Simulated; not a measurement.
ScSiCN:
```cif
data_CNScSi
_chemical_formula_sum 'Sc1 Si1 C1 N1'
_space_group_name_H-M_alt 'P 1'
_space_group_IT_number 1
_cell_length_a 3.29423
_cell_length_b 3.29423
_cell_length_c 5.16346
_cell_angle_alpha 90.000
_cell_angle_beta 90.000
_cell_angle_gamma 120.000
loop_
_space_group_symop_operation_xyz
  'x, y, z'
loop_
_atom_site_label
_atom_site_type_symbol
_atom_site_fract_x
_atom_site_fract_y
_atom_site_fract_z
_atom_site_occupancy
Sc1 Sc 0.33333 0.66667 0.52473 1
Si1 Si 0.66667 0.33333 0.99492 1
C1 C 0.33333 0.66667 0.08175 1
N1 N 0.66667 0.33333 0.64859 1
```

Relaxed with PBEsol.

### Question
Give the optical modes at the zone centre with their infrared activity from DFPT, PBEsol (plane waves, PAW).

### Answer
Transverse frequencies, without the LO–TO term; a row sums one degenerate level.

```tsv
ω (cm⁻¹)	degeneracy	IR ((D/Å)²/amu)	activity	symmetry
207	2	0.12	IR	E
355	1	13.31	IR	A1
589	1	19.81	IR	A1
638	2	48.22	IR	E
647	2	48.88	IR	E
716	1	12.58	IR	A1
```

### Question
How high does the top mode go among those that the LO–TO term moves?

### Answer
824 cm⁻¹ for q along x, 824 cm⁻¹ for q along y, 809 cm⁻¹ for q along z.

Space group P3m1. The start of the workflow was typed in or built on a structure type; neither database checked (COD, Materials Project) lists it. Whether it is the stable phase at ambient conditions was not checked. Symmetry was held in the PBEsol relaxation; its stability against distortions is not shown here. No spin polarisation was allowed. The volume moved by -18 % from the start of the relaxation.

Potentials: the earlier of the program's two PAW sets. The files were generated under PBE; for other functionals the program regenerates the frozen cores, and for LDA and PBEsol the local potential too.
